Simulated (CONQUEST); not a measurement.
Consider a self-consistent single point of Ru (P6_3/mmc, 4 atoms in the cell; from Materials Project mp-33, changed as shown).

```yaml
crystal:
  lattice:
    - [2.65367, 0.00000, 0.00000]
    - [0.00000, 4.59630, 0.00000]
    - [0.00000, 0.00000, 4.18274]
  atoms:
    - { symbol: Ru, position: [0.00000, 0.33333, 0.25000] }
    - { symbol: Ru, position: [0.50000, 0.16667, 0.75000] }
    - { symbol: Ru, position: [0.50000, 0.83333, 0.25000] }
    - { symbol: Ru, position: [0.00000, 0.66667, 0.75000] }
```

All values come from this method and carry its errors: PBE, numerical atomic orbitals double-zeta with polarisation (the shipped basis), PseudoDojo norm-conserving potentials made for PBE in CONQUEST.

CONQUEST settings:

| setting | value |
|---|---|
| basis | DZP |
| Diag.MPMeshX, Y, Z | 8 6 6 |
| potentials | PseudoDojo norm-conserving PBE |
| Grid.GridCutoff | 140 Ha |
| DM.SolutionMethod | diagon |
| Diag.kT | 0.004998 Ha |
| Diag.GammaCentred | true |
| minE.SCTolerance | 1.0e-06 |
| SC.MaxIters | 100 |
| SC.LinearMixingFactor | 0.3 |
| SC.KerkerPreCondition | true |
| SC.KerkerFactor | 0.5 1/bohr |
| AtomMove.TypeOfRun | static |

Results:

```
Property                                                  Result
------------------------------------------------  --------------
Number of valence electrons                                   64
Number of bands                                               76
Number of k-points after the program's reduction             201
Size of the basis                                             76
Number of SCF iterations                                      15
FFT grid                                            32 × 48 × 48
Free energy E − TS                                -11000.6273 eV
Fermi level (on the code's own zero)                    -6.27 eV
Pressure                                               35.89 GPa
```

Stress (GPa, positive for compression):
```
33.62   0.00   0.00
 0.00  35.08   0.00
 0.00   0.00  38.97
```

For comparison: a first run was changed to give this one (lattice scaled by 0.98), and from it to this one the free energy rises by 110 meV/atom and the pressure goes from 10.45 to 35.89 GPa.

The program uses no crystal symmetry, so grid and mesh can part values that symmetry would make equal. The atom-centred basis is finite, which shifts total energies and pressures against plane waves. The structure comes from a collection of computed structures, made at another level of theory; the collection holds predicted forms beside known ones. No clean gap shows at this smearing width and mesh (spacing up to 0.30 Å⁻¹); the mesh is coarse for partly filled bands, so the values carry mesh errors. At this pressure the cell is far from its equilibrium volume at this level.

Cost on one core: around 4 core-minutes (rough).
